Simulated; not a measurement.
InAs:
```
CELL_PARAMETERS angstrom
      3.49612     2.04815     0.00000
     -3.49612     2.04815     0.00000
     -2.29324     0.00000     3.31865
ATOMIC_POSITIONS crystal
  In 0.50000 0.50000 0.50000
  As 0.00000 0.00000 0.00000
```

Relaxed with PBE. Special points in fractions of this cell's reciprocal vectors: Γ (0.000, 0.000, 0.000); C (0.377, 0.377, 0.000); C2 (-0.377, 0.623, 0.000); Y2 (-0.500, 0.500, 0.000); M2 (-0.500, 0.500, 0.500); D (-0.252, 0.748, 0.500); D2 (0.252, 0.252, 0.500); A (0.000, 0.000, 0.500); L2 (0.000, 0.500, 0.500); V2 (0.000, 0.500, 0.000).

### Question
List the band energies nearest the Fermi level at these points for PBE with spin–orbit coupling in a plane-wave PAW code.

### Answer
In eV from the Fermi level; about four levels below and three above (degenerate sets whole), none deeper than 8.9 eV; points with the same levels are listed once.

| k | below | above |
|---|---|---|
| Γ | -0.16 -0.16 -0.04 -0.04 | 6.97 6.97 7.04 7.04 |
| C | -1.57 -1.57 -0.14 -0.14 | 5.36 5.36 6.74 6.74 |
| Y2 | -2.43 -2.43 -2.12 -2.12 | 3.85 3.85 8.90 8.90 |
| M2 | -6.48 -6.48 -0.01 -0.01 | 0.18 0.18 1.96 1.96 |
| D | -3.75 -3.75 -3.74 -3.74 | 2.15 2.15 4.02 4.02 |
| A | -6.55 -6.55 | 0.04 0.04 0.24 0.24 |
| L2 | -2.40 -2.40 -2.15 -2.15 | 3.85 3.85 8.88 8.88 |
| V2 | -6.58 -6.58 | 0.07 0.07 0.27 0.27 |

Space group C2/m. The elements were put on the sites of another structure type, and the cell relaxed to a slightly distorted rocksalt structure, the type that InAs takes under pressure. It is not the phase usual at ambient conditions (space group No. 216). The cell lies within 0.08 Å of space group R-3m, so the lower symmetry may be a remainder of the relaxation. The cell keeps a stress of up to 0.2 GPa. The PBE relaxation kept the symmetry of its start; of distortions, only those at the zone centre were tested.

Potentials: the later of the program's two PAW sets.
